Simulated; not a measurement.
An unnamed-code run. Input:

Unnamed-code input:
```yaml
crystal:
  lattice:
    - [5.1390655438, 0.0, 0.0]
    - [0.0, 5.1390655438, 0.0]
    - [0.0, 0.0, 5.1390655438]
  atoms:
    - { symbol: La, position: [0.5, 0.5, 0.0] }
    - { symbol: La, position: [0.0, 0.5, 0.5] }
    - { symbol: La, position: [0.5, 0.0, 0.5] }
    - { symbol: In, position: [0.0, 0.0, 0.0] }
    - { symbol: N, position: [0.5, 0.5, 0.5] }
kpoints:
  mp_grid: { grid: [8, 8, 8] }
  band_path:
    path:
      - [[0.0, 0.0, 0.0], [0.0, 0.5, 0.0], [0.5, 0.5, 0.0], [0.0, 0.0, 0.0], [0.5, 0.5, 0.5], [0.0, 0.5, 0.0]]  # Γ-X-M-Γ-R-X
      - [[0.5, 0.5, 0.5], [0.5, 0.5, 0.0]]  # R-M
    npoints: 18
hamiltonian:
  xc: r2scan
  pseudopotentials: { kind: paw }
scf:
  n_extra_bands: 10
  convergence: { dr2_threshold: 0.0000000001 }
  occupations: { method: gaussian, width: 0.05 }
checkpoint: { write: metal.run }
output:
  forces: true
  stress: true
  eigenvalues: true
  cutoff_correction: 700 eV
  dos:
    e_range: [-15.0, 12.0]
    de: 0.05
    nscf_kmesh: { grid: [12, 12, 12] }
    projected: { site_lists: { cell: [In, La, N] } }
```

Output (shortened):

```
La: projections on atomic orbitals take those of the free atom [Kr 4d10] 4f0 5s2 5p6 5d1 6s2, of charge +0.00 (hamiltonian.pseudopotentials.projection_atoms) …
Pseudopotentials: kind: paw
Pseudopotential: La, paw, valence charge 11
Pseudopotential: In, paw, valence charge 13
Pseudopotential: N, paw, valence charge 5
Functional definition: r2SCAN
Crystal: 5 atoms, lattice volume = 135.723 Å³
Basis set: ecut = 500 eV, 3407 PW (Γ), exchange–correlation on 160×160×160 points (64 copies of the dense FFT grid, shifted against one another)
Bands: 36, of which v1, the nominal top of the filled ones, is band 26 counted from 1 (25 counted from 0)
Symmetry: 48 space group operations
Space group: Pm-3m (ITA 221), of the structure as read, at distance tolerance 5.1e-5 Å
k-points: 35 of 512
PAW frozen core: La, regenerated for the run's functional
PAW frozen core: In, regenerated for the run's functional
PAW frozen core: N, regenerated for the run's functional
Initial wavefunctions: pseudopotential atomic-orbital guess
Eigensolver: davidson
Functional: x = r2scan, c = r2scan; τ floored in thin density (d = 2e-4 eV/Å³)
SCF iter   1: F=—  HF=-24795.710066 eV  |F-HF|=—  |Δ(HF+E_count)|=         —  Δρ=1.07e-2  dr2=3.06e-1  dr2_τ=9.09e-2  ethr=1.77e-3  ⟨swp⟩=6.7  Hψ=6149  notcnv=0  defer=13
all-band conjugate gradients solve this SCF's bands
preconditioner: auto → Kerker (q_TF=auto, 2.318 Å⁻¹)
SCF iter   2: F=—  HF=-24795.884426 eV  |F-HF|=—  |Δ(HF+E_count)|=   1.74e-1  Δρ=5.68e-3  dr2=1.08e-1  dr2_τ=2.52e-3  ethr=6.00e-4  ⟨swp⟩=3.9  Hψ=2649  notcnv=0  defer=190
SCF iter   3: F=—  HF=-24795.862119 eV  |F-HF|=—  |Δ(HF+E_count)|=   2.23e-2  Δρ=1.40e-3  dr2=1.03e-2  dr2_τ=4.61e-4  ethr=2.12e-4  ⟨swp⟩=3.7  Hψ=1801  notcnv=0  defer=190
SCF iter   4: F=—  HF=-24795.861064 eV  |F-HF|=—  |Δ(HF+E_count)|=   1.05e-3  Δρ=4.07e-4  dr2=8.50e-4  dr2_τ=2.22e-5  ethr=2.02e-5  ⟨swp⟩=2.4  Hψ=1769  notcnv=0  defer=190
SCF iter   5: F=—  HF=-24795.861016 eV  |F-HF|=—  |Δ(HF+E_count)|=   4.86e-5  Δρ=1.94e-4  dr2=5.04e-5  dr2_τ=4.86e-6  ethr=1.67e-6  ⟨swp⟩=2.0  Hψ=1348  notcnv=0  defer=190
SCF iter   6: F=—  HF=-24795.861027 eV  |F-HF|=—  |Δ(HF+E_count)|=   1.15e-5  Δρ=9.61e-5  dr2=2.04e-5  dr2_τ=1.44e-6  ethr=9.89e-8  ⟨swp⟩=2.3  Hψ=1906  notcnv=0  defer=190
SCF iter   7: F=—  HF=-24795.861025 eV  |F-HF|=—  |Δ(HF+E_count)|=   2.22e-6  Δρ=1.68e-5  dr2=7.74e-7  dr2_τ=1.67e-8  ethr=4.00e-8  ⟨swp⟩=2.0  Hψ=1276  notcnv=0  defer=190
SCF iter   8: F=—  HF=-24795.861024 eV  |F-HF|=—  |Δ(HF+E_count)|=   1.40e-6  Δρ=3.00e-6  dr2=1.80e-8  dr2_τ=4.15e-10  ethr=1.52e-9  ⟨swp⟩=2.6  Hψ=2156  notcnv=0  defer=190
SCF iter  11: F=-24795.861024 eV  HF=-24795.861024 eV  |F-HF|=3.64e-12  |Δ(HF+E_count)|=  3.64e-11  Δρ=9.32e-8  dr2=1.64e-11  dr2_τ=1.86e-13  ethr=1.00e-12  ⟨swp⟩=4.4  Hψ=3681  notcnv=0
SCF 1 converged in 11 iterations: F = -24795.861024 eV  dr2 = 1.64e-11
NSCF: frozen V_eff on 110 k-points
NSCF: frozen V_eff on 84 k-points
SCF converged after 11 iterations
Free energy (F): -24795.861024 eV
Harris-Foulkes:  -24795.861024 eV  (|F-HF|=3.64e-12)
Internal energy: -24795.857992 eV  (E = F + TS)
E sigma→0 (E₀):  -24795.859508 eV
Entropy (-TS):   -0.003032 eV (-0.606 meV/atom)
Estimated correction to a cutoff of 700 eV: -0.007657 eV
Fermi energy:    11.510433 eV
--- Per-component energies (eV) ---
  E_band       = -129.196167
  E_kinetic    = 950.140298
  E_local      = -2303.513380  (includes V_loc(G=0)·N_el)
  E_nonlocal   = 692.757073
  E_hartree    = 843.597649
  E_xc         = -658.378007
  E_vxc        = -674.445035  (∫ρ·V_xc dr)
  E_paw        = -20624.370930  (= ΣΔE_a)
  E_vpaw       = -518.371442  (= ΣTr[D̂ρ^β])
  E_aug_tail   = 0.000027  (compensation charges beyond the density's cutoff)
  E_vtau       = 37.040943  (kinetic-family band-sum trace: ∫τ·v_τ [+ j·A + Jᵃ·Aᵃ] dr)
  E_ewald      = -3697.232239
  E_core_change = 1.141518  (= ΣΔE_core)
  E_smearing   = -0.003032  (= −TS)
  E_closure    = 0.000000  (closes the sum)
  Σ components = -24795.861024   (vs F -24795.861024, Δ=0.00e0)
  [band-id]    e_kinetic+e_local+e_nonlocal+2·e_hartree+e_vxc+e_vpaw+e_augmentation_tail+e_vtau = -129.196217   (vs E_band -129.196167, Δ=-5.04e-5)
--- Forces (eV/Å), atoms counted from 1 ---
  atom   1  La     0.00000000     0.00000000     0.00000000
  atom   2  La     0.00000000     0.00000000     0.00000000
  atom   3  La     0.00000000     0.00000000     0.00000000
  atom   4  In     0.00000000     0.00000000     0.00000000
  atom   5  N      0.00000000     0.00000000     0.00000000
  max |Σ_I F_I| component: 0.0 eV/Å
--- Stress (GPa, compression-positive) ---
       -0.000090       0.000000       0.000000
        0.000000      -0.000090       0.000000
        0.000000       0.000000      -0.000090
  P = ⅓ Tr σ = -0.0001 GPa (-0.001 kbar)
  The stress holds the Pulay correction. Without it, at fixed plane waves, as pw.x and ABINIT print it: P = -0.0282 GPa
  The stress includes an estimate of the error left by incomplete SCF convergence (largest component 0.0000 GPa).
--- Band table (eV; the first three rows and the last of 35) ---
  k-point 0: bands = ["-22.4625", "-22.1506", "-22.1506", "-6.3374", "-6.3374", "-6.3374", "-5.5010", "-5.5010", "-5.5010", "-5.1046", "-5.1046", "-5.1046", "-3.1096", "-2.6394", "-2.6394", "-2.6394", "-2.6268", "-2.6268", "5.4683", "9.8144", "9.8144", "9.8144", "10.7062", "10.7062", "10.8143", "10.8143", "10.8143", "12.3607", "12.3607", "12.3607", "13.3909", "13.8413", "13.8413", "13.8413", "14.0609", "14.0609"]
  k-point 1: bands = ["-22.4521", "-22.1611", "-22.1504", "-6.3415", "-6.3132", "-6.3132", "-5.5129", "-5.5129", "-5.5092", "-5.2424", "-5.1252", "-5.1252", "-2.8974", "-2.6393", "-2.6349", "-2.6349", "-2.6252", "-2.6232", "5.5826", "9.4774", "9.7510", "9.7510", "10.5186", "10.8544", "10.8556", "10.8896", "10.8896", "12.2904", "12.3304", "12.3304", "13.3159", "13.8331", "13.8348", "13.8348", "14.0413", "14.0464"]
  k-point 2: bands = ["-22.4232", "-22.1901", "-22.1500", "-6.3472", "-6.2478", "-6.2478", "-5.5502", "-5.5502", "-5.5289", "-5.5105", "-5.1732", "-5.1732", "-2.6391", "-2.6242", "-2.6242", "-2.6212", "-2.6147", "-2.4418", "5.8947", "8.7354", "9.6468", "9.6468", "9.9516", "10.9162", "10.9162", "10.9617", "11.2743", "12.3886", "12.4749", "12.4749", "13.1180", "13.7930", "13.8020", "13.8020", "13.9408", "14.0106"]
  k-point 34: bands = ["-22.2498", "-22.2498", "-22.2498", "-7.7840", "-6.1803", "-6.1803", "-6.1803", "-5.1065", "-5.1065", "-5.1065", "-5.0377", "-5.0377", "-2.6381", "-2.6381", "-2.6381", "-2.6123", "-2.6123", "-0.4818", "6.0016", "7.1619", "7.1619", "7.1619", "11.6339", "11.6339", "11.6339", "12.4692", "12.4692", "12.4692", "13.1377", "13.1377", "13.1377", "13.4466", "13.4466", "13.4466", "13.7596", "13.7596"]
  band table: 36 of 36 bands, residual norms ≤ 1.0e-3 eV
```

Cost: very roughly 110 core-seconds on shared cores.

The first step of the workflow began from a Materials Project structure, measured or hypothetical; the Crystallography Open Database files this formula in space group No. 221, but the cells were not matched. Its standing as an ambient phase is unchecked. The r²SCAN relaxation kept the symmetry of its start; its stability against distortions is not shown here. With an odd number of electrons in the cell and no spin polarisation, the count alone makes it a metal. Spin–orbit coupling is left out wherever it is not named.

Potentials: the later of the program's two PAW sets.

The unnamed code is a plane-wave DFT program.
